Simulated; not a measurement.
A generated cell, not matched to a known phase here, of RuS: P2₁3 (No. 198), cP8; a = b = c = 4.748 Å, α = β = γ = 90.00°; Ru 4a (0.179, 0.179, 0.179); S 4a (0.800, 0.800, 0.800). Method: PBEsol (plane waves to 420 eV, PAW, scalar-relativistic). Element references, the lowest calculated here: S (Fddd), Ru (P6₃/mmc).

Total energies (eV/atom, σ → 0; comparable only within this code, potentials and settings):

| phase | E (eV/atom) |
|---|---|
| RuS (P2₁3) | -3350.896 |
| S (Fddd) | -884.892 |
| Ru (P6₃/mmc) | -5816.547 |

Task: What is the formation energy of this P2₁3 form of RuS from the elements?

Result: E_f = -3350.896 − [1 × (-5816.547) + 1 × (-884.892)] / 2 = -0.18 eV/atom (-0.4 eV per formula unit).

A lower structure of this composition may exist, and whether it forms at all is not checked here.

Static energies, no anion corrections, no zero-point energy. Values are rounded to 0.01 eV/atom. Not shown to be the ambient phase of their composition (a lower form may be missing, and a cell relaxed within its start's symmetry can be a saddle point): RuS (P2₁3). The compounds carry no spin polarisation.
